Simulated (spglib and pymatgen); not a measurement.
An unreduced description of a crystal follows.

```
Be2C
1.0
    2.51693    -1.11067    -1.33498
   -2.36387     2.27178     4.15971
    1.08653    -3.76956    -1.81968
Be C
2 1
Cartesian
  1.30830  -0.91875   0.73107
  1.85157  -2.80353  -0.17877
  2.76187  -2.99703  -1.80371
```

Problem. Determine the space group and list the independent atoms.

Solution. Cubic, point group m-3m, Pearson symbol cF12; the primitive cell holds 3 atoms. Sites, in one of the equivalent choices of origin:

Space group Fm-3m (No. 225); a = b = c = 4.3245 Å, α = β = γ = 90.00°

```json
[
 {"atom": "Be", "site": "8c", "symmetry": "-43m", "x": "0.2500", "y": "0.2500", "z": "0.2500"},
 {"atom": "C", "site": "4a", "symmetry": "m-3m", "x": "0.0000", "y": "0.0000", "z": "0.0000"}
]
```

Structure: Materials Project mp-1569, relaxed with DFT. (spglib and pymatgen; tolerance 0.01 Å.)
